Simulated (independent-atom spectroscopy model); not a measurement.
Simulated ion backscattering from a thin film (Rutherford cross sections with L'Ecuyer screening, mean atomic weights, no energy loss or resonances); ideal resolution, and atoms about as light as the ion give no peak. Conditions: 2 MeV ⁴He ions, scattering angle 160°.

Task: Which composition gives this spectrum?

```
energy (keV)  relative intensity
        1288                62.3
        1483                41.9
        1668               100.0
```

In this model the signal per atom, relative to the largest, is 0.208 for the peak at 1288, 0.419 for the peak at 1483, 1.00 for the peak at 1668.

A. RbCrCl₃
B. Rb₂Cr₂Cl₃
C. Rb₂CrCl₄
D. Rb₂Cr₂Cl

Result: A. Assignments: 1288 Cl, 1483 Cr, 1668 Rb. Intensity over signal per atom gives Cl 62.3/0.208 ≈ 300, Cr 41.9/0.419 ≈ 100, Rb 100.0/1.00 ≈ 100, in the ratio 3 : 1 : 1.
